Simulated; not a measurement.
A run. Input:

Input:
```yaml
crystal:
  lattice:
    - [0.0, 2.9725671942, 2.9725671942]
    - [2.9725671942, 0.0, 2.9725671942]
    - [2.9725671942, 2.9725671942, 0.0]
  atoms:
    - { symbol: V, position: [0.25, 0.25, 0.25] }
    - { symbol: V, position: [0.75, 0.75, 0.75] }
    - { symbol: V, position: [0.5, 0.5, 0.5] }
    - { symbol: Ru, position: [0.0, 0.0, 0.0] }
kpoints:
  mp_grid: { grid: [12, 12, 12] }
hamiltonian:
  xc: r2scan
  pseudopotentials: { kind: paw }
scf:
  occupations: { method: gaussian, width: 0.1 }
relax:
  f_tol: 0.01
  max_steps: 60
  cell: { stress_tol: 0.015 }
output: { eigenvalues: true }
```

Output (shortened):

```
Pseudopotential: V, paw, valence charge 13
Pseudopotential: Ru, paw, valence charge 16
Functional definition: r2SCAN
Crystal: 4 atoms, lattice volume = 52.532 Å³
Basis set: ecut = 500 eV, 1363 PW (Γ), exchange–correlation on 128×128×128 points (64 copies of the dense FFT grid, shifted against one another)
Bands: 33, of which v1, the nominal top of the filled ones, is band 28 counted from 1 (27 counted from 0)
Symmetry: 48 space group operations
Space group: Fm-3m (ITA 225), of the structure as read, at distance tolerance 3.7e-5 Å
k-points: 72 of 1728
SCF iter   1: F=—  HF=-14643.126513 eV  |F-HF|=—  |Δ(HF+E_count)|=         —  Δρ=2.12e-2  dr2=2.36e-1  dr2_τ=7.81e-2  ethr=1.77e-3  ⟨swp⟩=4.1  Hψ=7698  notcnv=0
preconditioner: auto → Kerker (q_TF=auto, 2.749 Å⁻¹)
SCF iter   2: F=—  HF=-14643.223472 eV  |F-HF|=—  |Δ(HF+E_count)|=   9.70e-2  Δρ=2.39e-2  dr2=3.82e-1  dr2_τ=2.08e-2  ethr=4.29e-4  ⟨swp⟩=2.1  Hψ=4597  notcnv=0  defer=73
SCF iter   3: F=—  HF=-14643.203127 eV  |F-HF|=—  |Δ(HF+E_count)|=   2.03e-2  Δρ=8.38e-3  dr2=4.15e-2  dr2_τ=1.74e-3  ethr=4.29e-4  ⟨swp⟩=2.1  Hψ=3232  notcnv=0  defer=73
SCF iter   4: F=—  HF=-14643.200908 eV  |F-HF|=—  |Δ(HF+E_count)|=   2.22e-3  Δρ=2.75e-3  dr2=2.28e-3  dr2_τ=3.37e-4  ethr=7.55e-5  ⟨swp⟩=2.0  Hψ=2628  notcnv=0  defer=73
SCF iter   5: F=—  HF=-14643.201576 eV  |F-HF|=—  |Δ(HF+E_count)|=   6.69e-4  Δρ=1.47e-3  dr2=4.41e-4  dr2_τ=1.16e-4  ethr=4.15e-6  ⟨swp⟩=2.0  Hψ=3039  notcnv=0  defer=73
SCF iter   6: F=—  HF=-14643.202036 eV  |F-HF|=—  |Δ(HF+E_count)|=   4.60e-4  Δρ=3.17e-4  dr2=3.52e-5  dr2_τ=3.01e-6  ethr=8.03e-7  ⟨swp⟩=2.1  Hψ=4327  notcnv=0  defer=73
SCF iter   7: F=—  HF=-14643.202051 eV  |F-HF|=—  |Δ(HF+E_count)|=   1.45e-5  Δρ=6.34e-5  dr2=1.50e-6  dr2_τ=1.26e-7  ethr=6.40e-8  ⟨swp⟩=2.2  Hψ=3607  notcnv=0  defer=72
SCF iter   8: F=—  HF=-14643.202052 eV  |F-HF|=—  |Δ(HF+E_count)|=   6.45e-7  Δρ=3.05e-5  dr2=7.35e-7  dr2_τ=3.41e-8  ethr=2.72e-9  ⟨swp⟩=3.0  Hψ=4406  notcnv=0  defer=72
SCF iter   9: F=-14643.202052 eV  HF=-14643.202052 eV  |F-HF|=3.15e-9  |Δ(HF+E_count)|=   2.21e-8  Δρ=3.81e-6  dr2=7.08e-9  dr2_τ=4.57e-10  ethr=1.82e-10  ⟨swp⟩=6.9  Hψ=10016  notcnv=0
SCF 1 converged in 9 iterations: F = -14643.202052 eV  dr2 = 7.08e-9
relax step   1: F+E_penalty+E_count = -14643.20205153 eV  Δ(F+E_penalty+E_count) = +0.000e0 eV  max|allowed force component| = 2.776e-17 eV/Å  Δτ_max = 0.0000 Å  P = +0.024 GPa  Ω = 52.532 Å³  (9 SCF iters, dr2 threshold 1.00e-7 eV, accepted)
Crystal: 4 atoms, lattice volume = 52.539 Å³
iter 1 solved again at ethr=3.71e-9 eV; its pass at ethr=3.10e-3 eV (dr2=2.04e-6 eV) is discarded
SCF iter   1: F=—  HF=-14643.202047 eV  |F-HF|=—  |Δ(HF+E_count)|=         —  Δρ=4.29e-5  dr2=1.97e-6  dr2_τ=1.09e-6  ethr=3.71e-9  ⟨swp⟩=2.0  Hψ=9627  notcnv=0
preconditioner: auto → Kerker (q_TF=auto, 2.749 Å⁻¹)
SCF iter   2: F=—  HF=-14643.202049 eV  |F-HF|=—  |Δ(HF+E_count)|=   1.31e-6  Δρ=3.02e-5  dr2=6.38e-7  dr2_τ=1.59e-7  ethr=3.57e-9  ⟨swp⟩=2.0  Hψ=3243  notcnv=0
SCF iter   3: F=—  HF=-14643.202049 eV  |F-HF|=—  |Δ(HF+E_count)|=   3.80e-8  Δρ=7.16e-6  dr2=2.90e-8  dr2_τ=1.83e-9  ethr=1.16e-9  ⟨swp⟩=2.0  Hψ=3006  notcnv=0
SCF iter   4: F=—  HF=-14643.202049 eV  |F-HF|=—  |Δ(HF+E_count)|=   4.55e-9  Δρ=8.25e-6  dr2=4.08e-8  dr2_τ=2.15e-9  ethr=5.27e-11  ⟨swp⟩=2.0  Hψ=3032  notcnv=0
SCF iter   5: F=—  HF=-14643.202049 eV  |F-HF|=—  |Δ(HF+E_count)|=  6.89e-10  Δρ=2.12e-6  dr2=2.64e-9  dr2_τ=2.10e-10  ethr=5.27e-11  ⟨swp⟩=2.0  Hψ=2807  notcnv=0
SCF iter   6: F=-14643.202049 eV  HF=-14643.202049 eV  |F-HF|=5.82e-11  |Δ(HF+E_count)|=  2.00e-11  Δρ=5.79e-7  dr2=2.35e-10  dr2_τ=1.46e-11  ethr=2.66e-12  ⟨swp⟩=4.0  Hψ=6945  notcnv=0
SCF 2 converged in 6 iterations: F = -14643.202049 eV  dr2 = 2.35e-10
relax step   2: F+E_penalty+E_count = -14643.20204872 eV  Δ(F+E_penalty+E_count) = +2.808e-6 eV  max|allowed force component| = 1.527e-16 eV/Å  Δτ_max = 0.0000 Å  P = -0.008 GPa  Ω = 52.539 Å³  energy of the carried Pulay correction = -3.162e-6 eV  (6 SCF …
Crystal: 4 atoms, lattice volume = 52.539 Å³
iter 1 solved again at ethr=1.23e-7 eV; its pass at ethr=3.10e-3 eV (dr2=6.76e-5 eV) is discarded
SCF iter   1: F=—  HF=-14643.202054 eV  |F-HF|=—  |Δ(HF+E_count)|=         —  Δρ=1.20e-6  dr2=6.42e-10  dr2_τ=4.11e-10  ethr=1.23e-7  ⟨swp⟩=3.1  Hψ=13509  notcnv=0
preconditioner: auto → Kerker (q_TF=auto, 2.749 Å⁻¹)
SCF iter   2: F=—  HF=-14643.202056 eV  |F-HF|=—  |Δ(HF+E_count)|=   2.33e-6  Δρ=1.09e-6  dr2=6.76e-10  dr2_τ=8.50e-11  ethr=1.17e-12  ⟨swp⟩=3.6  Hψ=6620  notcnv=0
SCF iter   3: F=—  HF=-14643.202056 eV  |F-HF|=—  |Δ(HF+E_count)|=  1.46e-11  Δρ=6.86e-7  dr2=2.56e-10  dr2_τ=1.92e-11  ethr=1.17e-12  ⟨swp⟩=2.0  Hψ=2943  notcnv=0
SCF iter   4: F=—  HF=-14643.202056 eV  |F-HF|=—  |Δ(HF+E_count)|=  1.82e-11  Δρ=4.68e-7  dr2=1.78e-10  dr2_τ=1.09e-11  ethr=1.00e-12  ⟨swp⟩=2.0  Hψ=2766  notcnv=0
SCF iter   5: F=—  HF=-14643.202056 eV  |F-HF|=—  |Δ(HF+E_count)|=  3.64e-12  Δρ=1.67e-7  dr2=2.78e-11  dr2_τ=8.59e-13  ethr=1.00e-12  ⟨swp⟩=1.0  Hψ=2376  notcnv=0
SCF iter   6: F=—  HF=-14643.202056 eV  |F-HF|=—  |Δ(HF+E_count)|=  5.46e-12  Δρ=7.97e-8  dr2=5.99e-12  dr2_τ=1.33e-13  ethr=1.00e-12  ⟨swp⟩=1.0  Hψ=2376  notcnv=0
SCF iter   7: F=-14643.202056 eV  HF=-14643.202056 eV  |F-HF|=1.82e-12  |Δ(HF+E_count)|=  3.64e-12  Δρ=4.03e-8  dr2=1.11e-12  dr2_τ=4.93e-14  ethr=1.00e-12  ⟨swp⟩=4.0  Hψ=8169  notcnv=0
SCF 3 converged in 7 iterations: F = -14643.202056 eV  dr2 = 1.11e-12
relax step   3: F+E_penalty+E_count = -14643.20205598 eV  Δ(F+E_penalty+E_count) = -7.261e-6 eV  max|allowed force component| = 1.376e-16 eV/Å  Δτ_max = 0.0000 Å  P = -0.008 GPa  Ω = 52.539 Å³  stress off target by 8.26e-3 GPa  SCF on the basis re-selected at …
basis re-selected at this cell: Δ(F+E_penalty+E_count) = -7.261e-6 eV, ΔP = +0.000 GPa vs the last step
the relaxation is at rest under the 48 symmetry operations that the run kept from its start: a minimum is not shown …
SCF converged after 7 iterations
Free energy (F): -14643.202056 eV
Harris-Foulkes:  -14643.202056 eV  (|F-HF|=1.82e-12)
Internal energy: -14643.190413 eV  (E = F + TS)
E sigma→0 (E₀):  -14643.196234 eV
Entropy (-TS):   -0.011643 eV (-2.911 meV/atom)
Fermi energy:    18.989921 eV
--- Per-component energies (eV) ---
  E_band       = -535.235737
  E_kinetic    = 1524.888639
  E_local      = -3877.530387  (includes V_loc(G=0)·N_el)
  E_nonlocal   = 203.285482
  E_hartree    = 1610.784800
  E_xc         = -565.864870
  E_vxc        = -822.640238  (∫ρ·V_xc dr)
  E_paw        = -6841.805530  (= ΣΔE_a)
  E_vpaw       = -840.846992  (= ΣTr[D̂ρ^β])
  E_aug_tail   = 0.000647  (compensation charges beyond the density's cutoff)
  E_vtau       = 56.037517  (kinetic-family band-sum trace: ∫τ·v_τ [+ j·A + Jᵃ·Aᵃ] dr)
  E_ewald      = -6695.840895
  E_core_change = -1.108298  (= ΣΔE_core)
  E_smearing   = -0.011643  (= −TS)
  E_closure    = 0.000000  (closes the sum)
  Σ components = -14643.202056   (vs F -14643.202056, Δ=0.00e0)
  [band-id]    e_kinetic+e_local+e_nonlocal+2·e_hartree+e_vxc+e_vpaw+e_augmentation_tail+e_vtau = -535.235732   (vs E_band -535.235737, Δ=4.31e-6)
--- Forces (eV/Å), atoms counted from 1 ---
  atom   1  V      0.00000000     0.00000000     0.00000000
  atom   2  V      0.00000000     0.00000000     0.00000000
  atom   3  V      0.00000000     0.00000000     0.00000000
  atom   4  Ru     0.00000000     0.00000000     0.00000000
  max |Σ_I F_I| component: 4.16e-17 eV/Å
--- Stress (GPa, compression-positive) ---
       -0.008261       0.000000       0.000000
        0.000000      -0.008261       0.000000
        0.000000       0.000000      -0.008261
  P = ⅓ Tr σ = -0.0083 GPa (-0.083 kbar)
--- Band table (eV; the first three rows and the last of 72) ---
  k-point 0: bands = ["-56.0718", "-47.7053", "-47.6206", "-47.1408", "-25.2954", "-25.2954", "-25.2954", "-20.4439", "-20.4439", "-20.4439", "-20.3957", "-20.3957", "-20.3957", "-19.7907", "-19.7907", "-19.7907", "11.3126", "14.3536", "14.3536", "15.6802", …
  k-point 1: bands = ["-56.0718", "-47.7031", "-47.6215", "-47.1424", "-25.2959", "-25.2959", "-25.2954", "-20.4704", "-20.4529", "-20.4529", "-20.3875", "-20.3875", "-20.3625", "-19.7978", "-19.7892", "-19.7892", "11.4291", "14.4156", "14.4156", "15.6181", …
  k-point 2: bands = ["-56.0715", "-47.6968", "-47.6243", "-47.1467", "-25.2971", "-25.2971", "-25.2955", "-20.4934", "-20.4704", "-20.4704", "-20.3725", "-20.3725", "-20.3262", "-19.8126", "-19.7852", "-19.7852", "11.7688", "14.5940", "14.5940", "15.4891", …
  k-point 71: bands = ["-56.0701", "-47.6486", "-47.6486", "-47.1752", "-25.3110", "-25.2986", "-25.2986", "-20.6411", "-20.4564", "-20.4564", "-20.4297", "-20.2641", "-20.2633", "-19.8067", "-19.8067", "-19.7429", "14.4717", "14.6983", "14.6983", "15.2024", …
--- Relaxed structure (2 steps of the walk, 2 accepted, 1 SCFs on fresh bases) ---
  F+E_penalty+E_count = -14643.20205598 eV   max|allowed force component| = 1.376e-16 eV/Å   (the final SCF, on the basis selected at the relaxed cell)
  cell:  # Å, volume = 52.5392 Å³
    - [0.0, 2.972700566852009, 2.972700566852009]
    - [2.972700566852009, 0.0, 2.972700566852009]
    - [2.972700566852009, 2.972700566852009, 0.0]
  atoms:
    - { symbol: V, position: [0.25, 0.25, 0.25] }
    - { symbol: V, position: [0.7500000000000001, 0.7500000000000001, 0.7500000000000001] }
    - { symbol: V, position: [0.5, 0.5, 0.5] }
    - { symbol: Ru, position: [0.0, 0.0, 0.0] }
```

Cost: very roughly 50 core-seconds on shared cores.

The workflow started from a Materials Project entry (that database holds measured and hypothetical structures alike); the Crystallography Open Database copy checked does not list it. With V and Ru taken as one species the cell has the higher symmetry Im-3m, so it may be an ordered model of a mixed-site phase. Whether it is the stable phase at ambient conditions was not checked. The r²SCAN relaxation kept the symmetry of its start; its stability against distortions is not shown here. The run is not spin-polarised. Scalar-relativistic: spin–orbit coupling is off unless named, which matters more the heavier the elements.

Potentials: the later of the program's two PAW sets.

The program is a plane-wave DFT code.
